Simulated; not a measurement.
Q: ScAg (CsCl type, Pm-3m) is relaxed with plane-wave PAW PBEsol. What lattice parameters of the conventional cell result?

A: a = 3.382 Å.

A made-up cell: these elements were put on the sites of a structure type; the Crystallography Open Database files this formula in space group No. 221, but the cells were not matched. Its standing as an ambient phase is unchecked. The cell was relaxed with PBEsol under the symmetry of its start; whether a distortion lowers the energy is not shown. No spin polarisation was allowed.

Potentials: the earlier of the program's two PAW sets. The files were generated under PBE; for other functionals the program regenerates the frozen cores, and for LDA and PBEsol the local potential too.
